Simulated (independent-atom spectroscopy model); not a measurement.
# Angle-resolved photoemission from 1.5 nm La on SiO₂

Model calculation of the angle-resolved photoelectron peak ratio of a uniform film on a substrate, with effective attenuation lengths from TPP-2M inelastic mean free paths (nominal band gaps) corrected for elastic scattering by the single-scattering albedo, Dirac-Hartree-Slater cross sections, magic-angle geometry in the dipole approximation. Angles are from the surface normal. Film La (5.92 g/cm³) on SiO₂ (2.2 g/cm³), photon energy 1253.6 eV, peaks La 3d5/2 (film) and O 1s (substrate).

Attenuation lengths: 0.864 nm for the film peak in the film, 1.29 nm for the substrate peak in the film and 2.05 nm in the substrate.

The ratio is R = R∞·[1 − exp(−d/(L_f cos θ))]/exp(−d/(L_s cos θ)), with L_f and L_s the first two lengths and R∞ = 2.262 the ratio of the bulk signals, which holds the third.

```csv
emission angle (°),film/substrate ratio
0,5.96
10,6.11
20,6.57
30,7.50
40,9.26
45,10.7
50,12.9
55,16.4
```
